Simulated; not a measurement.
Relaxed Ta$_{2}$N (anti-CdI2 type):

```yaml
crystal:
  lattice:
    - [3.07453, 0.00000, 0.00000]
    - [-1.53726, 2.66262, 0.00000]
    - [0.00000, 0.00000, 4.85200]
  atoms:
    - { symbol: N, position: [0.00000, 0.00000, 0.00000] }
    - { symbol: Ta, position: [0.33333, 0.66667, 0.25619] }
    - { symbol: Ta, position: [0.66667, 0.33333, 0.74381] }
```

Computed with PBE-D3(BJ) (plane waves to 420 eV, PAW, scalar-relativistic). k mesh 14×14×8 (Γ-centred), Fermi-Dirac smearing 0.05 eV. With partly filled bands, energies and forces of such displacements shift with the k mesh and the smearing. Spin-orbit coupling is left out, though Ta is heavy. Ta2N is run without spin polarisation. Ta2N was placed on the CdI2 prototype; in this space group it isn't among the measured cells at hand, so whether it has been observed is unchecked. Ta2N was relaxed with its symmetry unable to fall. The PAW data are the program's earlier set.

One atom of the cell was then moved (with its periodic images), all else fixed, and the forces (eV/Å) came out as:

```json
[
 {"atom": "N1", "Fx": "-1.835", "Fy": "0.000", "Fz": "0.000"},
 {"atom": "Ta2", "Fx": "0.918", "Fy": "-0.168", "Fz": "0.227"},
 {"atom": "Ta3", "Fx": "0.918", "Fy": "0.168", "Fz": "-0.227"}
]
```

Question: Which atom was moved, and by which vector (Å)?

Answer: N1, by (0.13, 0.00, 0.00), 0.13 Å in all.

(A displaced cell: forces are minus the slopes of the energy, force constants its curvatures, and phonons follow from these.)
